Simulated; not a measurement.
Co$_{3}$O$_{4}$ in space group Fd-3m (No. 227; Co on 16d, Co on 8a, O on 32e), plane-wave PAW r²SCAN, all energies at zero smearing, with the estimated change up to a 700 eV cutoff added, with one set of potentials and settings (totals compare only within such a set). Cell of 14 atoms (6 Co, 8 O): -35336.360 eV.

```tsv
element	reference phase	E (eV/atom)
Co	Fm-3m, 1 atoms in the cell, spin-polarised	-5131.5563
O	C2/m, 4 atoms in the cell, spin-polarised	-566.0346
```

Formation energy per atom, worked out: (-35336.360 − 6×(-5131.5563) − 8×(-566.0346))/14 = -1.339 eV/atom (-129 kJ per mol of atoms), at 0 K, without zero-point energy or fitted corrections.

The first step of the workflow began from a Materials Project structure, measured or hypothetical; the Crystallography Open Database files this formula in space group No. 227, but the cells were not matched. Its standing as an ambient phase is unchecked. The cell was relaxed with r²SCAN under the symmetry of its start, as lowered by the spin order; its stability against distortions is not shown here. Magnetic state: antiferromagnetic, chosen from 2 collinear starts compared on coarse meshes (ties went to the first, and starts can fall back to one state), not a proven ground state. Other orbital occupations within this spin state were not tried. No Hubbard U is applied. The references are the lowest solids computed at this level, not always the standard phases (solids in place of the gases).

Potentials: the earlier of the program's two PAW sets.
